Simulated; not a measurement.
Monolayer V2CF2 (M2XT2 MXene (fcc sites)-type, P-3m1 in the vacuum cell, 5 atoms) under equal strain ε along x and y, atoms relaxed, the unnamed program at the PBE level (PAW). Strained cells keep size and symmetry, so buckling is not allowed; words on stability below refer to the unstrained layer.

```tsv
ε (%)	tension xx (N/m)
-4	-11.36
-2	-5.23
0	0.00
2	4.43
4	?
```

### Question
Fit the shown tensions and predict the withheld one.

### Answer
A parabola gives σ = 0.01 + 241.8ε + (-1063)ε² N/m, whose slope estimates C11 + C12. At ε = 0.04 that is 7.98 N/m. The run itself gave 7.71 N/m.

The layer was typed in or built on a layer type; whether it exists free-standing was not checked. Symmetry was held in the PBE relaxation; its stability against distortions is not shown here. The workflow began spin-polarised and lost its moments, and all tensions here are from runs without spin polarisation. An antiferromagnetic order could lie lower and change them. No Hubbard U is applied.

Potentials: the later of the program's two PAW sets.
